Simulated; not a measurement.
The relaxed structure here is a generated cell of W2C: the first start was made by placing the elements on the sites of a structure type, and the end was not matched to a known phase here, so it may be hypothetical.

One stationary structure of W$_{2}$C. Space group Pm (No. 6). Level of theory: PBEsol (plane waves to 420 eV, PAW, scalar-relativistic).

```xyz
9
Lattice="5.3600 0.0000 0.0000 0.0000 2.8705 0.0000 -1.7278 0.0000 7.1190" Properties=species:S:1:pos:R:3 pbc="T T T"
W      2.2917     1.4352     5.7329
W     -0.0036     1.4352     1.5244
W     -0.4361     1.4352     6.2548
W      1.6906     0.0000     3.2265
W      4.3388     0.0000     3.8958
W      2.9871     0.0000     0.8593
C      3.4086     0.0000     6.9651
C      3.2671     1.4352     2.5354
C      0.5507     1.4352     4.4077
```

- Volume per atom = 12.17 Å³
- Band gap = no gap (metallic)
- Density of states at the Fermi level = about 0.49 states/eV/atom (0.05 eV Fermi–Dirac broadening, 9×16×7 k-mesh)
- Shortest distances = C–W 2.09 Å; W–W 2.68 Å; C–C 2.87 Å
- k-mesh = 9×16×7

Band energies at high-symmetry points (eV from the Fermi level; labels of this space group; no spin-orbit coupling), from −5 eV up to 2.6 eV:

```json
[
 {"point": "Γ", "energies": "-4.97 -4.44 -4.40 -4.14 -3.90 -3.83 -2.85 -2.82 -2.11 -1.87 -1.70 -1.58 -1.20 -1.14 -0.55 -0.48 0.10 0.18 0.61 0.81 0.84 1.32 2.22"},
 {"point": "Z", "energies": "-4.67 -3.91 -3.83 -3.80 -3.38 -3.35 -2.35 -2.14 -2.05 -1.36 -1.00 -0.82 -0.69 -0.20 0.88 0.97 2.31"},
 {"point": "D", "energies": "-4.66 -4.23 -4.08 -3.68 -3.28 -2.89 -2.62 -2.42 -1.64 -1.25 -0.99 -0.71 -0.60 -0.45 0.80 1.24 1.41 2.25 2.59"},
 {"point": "B", "energies": "-4.50 -4.40 -4.30 -4.05 -3.86 -3.35 -3.06 -2.64 -2.57 -2.17 -2.02 -2.00 -1.04 -0.78 -0.75 -0.32 0.03 0.52 0.64 1.36 1.69 1.93 2.03 2.48 2.53"},
 {"point": "A", "energies": "-4.74 -4.26 -3.97 -3.49 -3.38 -3.34 -3.15 -3.08 -2.71 -2.33 -2.23 -1.91 -1.49 -0.90 -0.54 -0.48 -0.06 0.19 0.48 0.61 1.90 2.18 2.38"},
 {"point": "E", "energies": "-4.90 -3.98 -3.60 -3.35 -3.34 -2.95 -2.64 -2.44 -1.50 -0.82 -0.66 -0.60 0.88 0.98 1.66 2.52"},
 {"point": "C2", "energies": "-4.97 -4.38 -3.97 -3.15 -2.91 -2.63 -2.47 -2.45 -1.23 -0.64 -0.46 -0.07 0.99 1.02 1.45 1.59 2.26 2.37"},
 {"point": "Y2", "energies": "-4.55 -4.43 -3.96 -3.72 -3.51 -3.47 -3.27 -3.11 -2.74 -2.56 -2.12 -2.02 -1.36 -1.21 -0.20 -0.09 0.00 0.30 0.66 1.11 1.51 1.74 2.05 2.46"}
]
```

No spin polarisation in the result.

It was reached from a disturbed copy of a P-62m (No. 189) cell, against which it lies -0.35 eV/atom.
